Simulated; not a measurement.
Computed properties of Mn3Sn

Mn$_{3}$Sn:
```xyz
8
Lattice="5.7538 0.0000 0.0000 -2.8769 4.9829 0.0000 0.0000 0.0000 4.6026" Properties=species:S:1:pos:R:3 pbc="T T T"
Mn     2.8769     3.3556     1.1507
Mn    -1.4676     4.1692     3.4520
Mn     1.4093     0.8137     1.1507
Mn     0.0000     1.6273     3.4520
Mn     4.3445     0.8137     1.1507
Mn     1.4676     4.1692     3.4520
Sn     0.0000     3.3219     1.1507
Sn     2.8769     1.6610     3.4520
```
The run is spin-polarised; directions of the spins, atom by atom: ↑ ↑ ↑ ↑ ↑ ↑ ↓ ↓.

Space group P6_3/mmc (No. 194); conventional cell a = b = 5.7538 Å, c = 4.6026 Å, α = β = 90.00°, γ = 120.00°.

Method: r²SCAN in a plane-wave PAW code. The cell and atoms are relaxed at this level. Other levels are named where they apply.

**Cell and energy**

```json
{
  "volume_per_atom": "16.49 Å³",
  "density": "7.14 g/cm³",
  "Formation energy from the elements (no fitted shifts)": "-0.015 eV/atom"
}
```

**Electronic structure**

```json
{
  "electronic_character": "metallic (no gap)",
  "Density of states at the Fermi level": "0.94 states/eV per atom (mean over ±0.08 eV)"
}
```

**Magnetism**

```json
{
  "magnetic_order": "ferromagnetic",
  "net_moment": "2.80 μB per atom"
}
```

**Mechanics**

```json
{
  "Bulk modulus (Birch–Murnaghan fit)": "645 kbar",
  "Pressure derivative B′": "5.4"
}
```

**Charges**

```json
{
  "bader_charges": "Mn +0.22, Sn -0.66 e"
}
```

The r²SCAN relaxation kept the symmetry of its start. Spin order of the final state: ferromagnetic, chosen from 3 collinear starts compared on coarse meshes (ties went to the first, and starts can fall back to one state), not a proven ground state. Real Mn3Sn is a non-collinear antiferromagnet with triangular spin order and almost no net moment. That order was not tried, so all values here belong to a hypothetical ferromagnetic state. The program gave a warning on the electronic state, which may not be the lowest. For itinerant 3d metals, meta-GGAs of the SCAN family and hybrids are commonly reported to give too large moments. Axis ratios of metals converge slowly with the k-mesh, so a and c are less sure than the volume. The references are the lowest solids computed at this level, not always the standard phases. The manganese reference at this level is a Cmcm phase, not α-Mn. Spin–orbit coupling is left out wherever it is not named.

Potentials: the later of the program's two PAW sets.
